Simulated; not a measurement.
Relaxed-ion elastic tensor of TeMo (CsCl type, Pm-3m) in GPa (Voigt order), DFT-r²SCAN with PAW potentials; density 10.13 g/cm³, 18.33 Å³ per atom.

|  | 1 | 2 | 3 | 4 | 5 | 6 |
|---|---|---|---|---|---|---|
| 1 | 328 | 80.4 | 80.4 | 0.0 | 0.0 | 0.0 |
| 2 | 80.4 | 328 | 80.4 | 0.0 | 0.0 | 0.0 |
| 3 | 80.4 | 80.4 | 328 | 0.0 | 0.0 | 0.0 |
| 4 | 0.0 | 0.0 | 0.0 | 98.0 | 0.0 | 0.0 |
| 5 | 0.0 | 0.0 | 0.0 | 0.0 | 98.0 | 0.0 |
| 6 | 0.0 | 0.0 | 0.0 | 0.0 | 0.0 | 98.0 |

**Question.** Is the crystal mechanically stable?

**Answer.** Yes: the smallest eigenvalue of C is 98.0 GPa.

**Question.** Work out the Voigt, Reuss and Hill averages.

**Answer.** K_V = 163, K_R = 163, K_H = 163; G_V = 108, G_R = 107, G_H = 108 GPa.

**Question.** Give Young's modulus, Poisson's ratio, Pugh's ratio and the universal anisotropy index.

**Answer.** E = 9KG/(3K + G) = 265 GPa; ν = 0.23; K/G = 1.51 (brittle by the Pugh limit of 1.75); A_U = 5G_V/G_R + K_V/K_R − 6 = 0.07.

**Question.** Estimate the sound speeds and the Debye temperature.

**Answer.** v_l = √((K + 4G/3)/ρ) = 5500 m/s, v_t = √(G/ρ) = 3260 m/s, mean 3610 m/s; Θ = (h/k)(3n/4πV)^(1/3) v_m = 408 K.

**Question.** Give the Zener ratio and Young's modulus along [100], [110] and [111].

**Answer.** A = 2C44/(C11 − C12) = 0.79; 1/E = S11 − 2(S11 − S12 − S44/2)Γ with Γ = 0, 1/4, 1/3 gives 297, 256, 245 GPa.

**Question.** Solve the Christoffel equation for the three sound speeds along [100], [110], [111].

**Answer.** Eigenvalues of C_ijkl n_j n_l equal ρv². In km/s, slowest first: [100] 3.11, 3.11, 5.69; [110] 3.11, 3.50, 5.46; [111] 3.37, 3.37, 5.39.

The start of the workflow was typed in or built on a structure type; neither database checked (COD, Materials Project) lists it. Whether it is the stable phase at ambient conditions was not checked. Symmetry was held in the r²SCAN relaxation; whether a distortion lowers the energy is not shown. The run is not spin-polarised. Its formation energy is positive at this level, so the cell may be metastable or incomplete. As this level gives no gap, shear constants depend on the k-mesh and smearing (Fermi–Dirac, 0.1 eV here). Scalar-relativistic: spin–orbit coupling is off unless named, which matters more the heavier the elements.

Potentials: the earlier of the program's two PAW sets. The files were generated under PBE; for other functionals the program regenerates the frozen cores, and for LDA and PBEsol the local potential too.
